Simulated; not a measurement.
Li2Mg: what symmetry allows forces and stress to be

```yaml
crystal:
  lattice:
    - [5.83004, -1.68083, -0.33001]
    - [5.83004, 1.68083, -0.33001]
    - [-2.73880, 0.00000, 7.02012]
  atoms:
    - { symbol: Li, position: [0.01270, 0.01270, 0.74279] }
    - { symbol: Li, position: [0.66031, 0.66031, 0.57188] }
    - { symbol: Li, position: [0.34321, 0.34321, 0.40865] }
    - { symbol: Li, position: [0.98651, 0.98651, 0.28405] }
    - { symbol: Mg, position: [0.64990, 0.64990, 0.08901] }
    - { symbol: Mg, position: [0.34738, 0.34738, 0.90362] }
```

Theory: DFT PBEsol, scalar-relativistic, plane waves, PAW.

Cutoff 420 eV; k points 12×12×6 on the computed 6-atom cell (Γ-centred); Gaussian smearing, width 0.10 eV; no spin polarisation.

This distorted cell has space group Cm, with 2 operations.

**Question.** Without a calculation: in which directions can each atom feel a force?

**Answer.** A force must be left unchanged by every operation that keeps its atom in place, so it lies in the space that those operations leave fixed. Atoms that the group maps onto each other feel forces of one size.
```json
{"atom": "Li1", "site symmetry": "m", "operations at the site": "2", "equivalent to atom": "1", "allowed force (Cartesian)": "in the plane normal to (0.00, 1.00, 0.00)"}
{"atom": "Li2", "site symmetry": "m", "operations at the site": "2", "equivalent to atom": "2", "allowed force (Cartesian)": "in the plane normal to (0.00, 1.00, 0.00)"}
{"atom": "Li3", "site symmetry": "m", "operations at the site": "2", "equivalent to atom": "3", "allowed force (Cartesian)": "in the plane normal to (0.00, 1.00, 0.00)"}
{"atom": "Li4", "site symmetry": "m", "operations at the site": "2", "equivalent to atom": "4", "allowed force (Cartesian)": "in the plane normal to (0.00, 1.00, 0.00)"}
{"atom": "Mg5", "site symmetry": "m", "operations at the site": "2", "equivalent to atom": "5", "allowed force (Cartesian)": "in the plane normal to (0.00, 1.00, 0.00)"}
{"atom": "Mg6", "site symmetry": "m", "operations at the site": "2", "equivalent to atom": "6", "allowed force (Cartesian)": "in the plane normal to (0.00, 1.00, 0.00)"}
```

That leaves 12 independent force components of 18, tied by 2 conditions that the forces sum to zero, so 10 remain. A relaxation in this cell that keeps the symmetry moves the atoms in these directions alone.

**Question.** And the stress tensor?

**Answer.** It must be invariant under the point group, which leaves 4 independent components: yz, xy vanish.

**Question.** Do the computed values obey this?

**Answer.** Yes. Forces (eV/Å):
```
Li1 -0.079  0.000 -0.110
Li2  0.197  0.000  0.050
Li3 -0.306  0.000  0.195
Li4  0.221  0.000 -0.387
Mg5  0.171  0.000  0.123
Mg6 -0.204  0.000  0.129
```

Stress (GPa, compression positive, xx yy zz yz xz xy): -3.10 -1.14 -0.82 0.00 1.45 0.00. The program imposes the same operations on density, forces and stress, so this confirms the analysis and is no independent test of the calculation.

The PBEsol single point behind this (6 atoms in its input) took 33 s of wall time on one thread (processor not recorded). Launch command: `dft run input.yaml --threads 1 --pin off --max-ram 1331MiB --backend cpu --events-out ev --progress --plain --runs-dir out`. The program was a development build.
